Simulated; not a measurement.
InPd:
```
InPd
1.0
    3.26573     0.00000     0.00000
    0.00000     3.26573     0.00000
    0.00000     0.00000     3.27641
In Pd
1 1
Direct
  0.50000   0.50000   0.50000
  0.00000   0.00000   0.00000
```

Relaxed with r²SCAN. Special points in fractions of this cell's reciprocal vectors: Γ (0.000, 0.000, 0.000); X (0.000, 0.500, 0.000); M (0.500, 0.500, 0.000); Z (0.000, 0.000, 0.500); R (0.000, 0.500, 0.500); A (0.500, 0.500, 0.500).

List the band energies nearest the Fermi level at these points for r²SCAN with spin–orbit coupling (plane waves, PAW).

In eV from the Fermi level; about four levels below and three above (degenerate sets whole), none deeper than 8.9 eV; points with the same levels are listed once.

```csv
k,below,above
Γ,-2.59 -2.59 -2.32 -2.32,3.92 3.92 4.63 4.63
X,-2.56 -2.56 -1.27 -1.27,9.68 9.68 10.09 10.09
M,-2.47 -2.47 -1.92 -1.92,1.55 1.55 2.57 2.57
Z,-2.55 -2.55 -1.30 -1.30,9.69 9.69 10.11 10.11
R,-2.48 -2.48 -1.93 -1.93,1.53 1.53 2.54 2.54
A,-1.90 -1.90 -1.89 -1.89,0.17 0.17 3.66 3.66
```

Space group P4/mmm (nearly CsCl type). The cell lies within 0.08 Å of space group Pm-3m (CsCl type), so the lower symmetry may be a remainder of the relaxation. The r²SCAN relaxation kept the symmetry of its start. No spin polarisation was allowed.

Potentials: the earlier of the program's two PAW sets. The files were generated under PBE; for other functionals the program regenerates the frozen cores, and for LDA and PBEsol the local potential too.
